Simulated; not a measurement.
A starting guess for Ta₂C:

```
CELL_PARAMETERS angstrom
      4.20396     0.00000     0.00000
      0.00000     4.20396     0.00000
      0.00000     0.00000     6.41459
ATOMIC_POSITIONS crystal
  Ta 0.00000 0.00000 0.00000
  Ta 0.50000 0.50000 0.00000
  Ta 0.50000 0.00000 0.27000
  Ta 0.00000 0.50000 0.73000
  C  0.50000 0.00000 0.70000
  C  0.00000 0.50000 0.30000
```

Q: What pressure and largest force component does r²SCAN in a plane-wave PAW code find here?

A: -17.3 GPa and 4.81 eV/Å.

Q: Cell and atoms are relaxed under the start's symmetry. What changes?

A: The volume shrinks by 29.5 % and the energy changes by -1479 meV/atom; space group P4/nmm. Structure at the end of this first relaxation, on a coarse k-mesh:
```
CELL_PARAMETERS angstrom
      3.50680     0.00000     0.00000
      0.00000     3.50680     0.00000
      0.00000     0.00000     6.50279
ATOMIC_POSITIONS crystal
  Ta 0.00000 0.00000 0.00000
  Ta 0.50000 0.50000 0.00000
  Ta 0.50000 0.00000 0.36822
  Ta 0.00000 0.50000 0.63178
  C  0.50000 0.00000 0.72574
  C  0.00000 0.50000 0.27426
```

The cell is a constructed one: a structure type filled with these elements; neither database checked (COD, Materials Project) lists it. COD files the formula under space group No. 164, so this cell is another polymorph or a model. Its standing as an ambient phase is unchecked. Symmetry was held in the r²SCAN relaxation; whether a distortion lowers the energy is not shown. The run is not spin-polarised. Scalar-relativistic: spin–orbit coupling is off unless named, which matters more the heavier the elements.

Potentials: the earlier of the program's two PAW sets. The files were generated under PBE; for other functionals the program regenerates the frozen cores, and for LDA and PBEsol the local potential too.
